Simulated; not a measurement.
Problem. CdTe (rock salt, space group No. 225) is relaxed with plane-wave PAW PBEsol. What lattice parameters of the conventional cell result?

Solution. a = 5.997 Å.

Problem. Is it a metal or does it have a gap at this level?

Solution. No gap at this level.

Space group Fm-3m (rock salt). This is a known high-pressure phase of the composition, computed here at zero pressure and temperature. Symmetry was held in the PBEsol relaxation; of distortions, only those at the zone centre were tested. Spin–orbit coupling is left out wherever it is not named.

Potentials: the later of the program's two PAW sets.
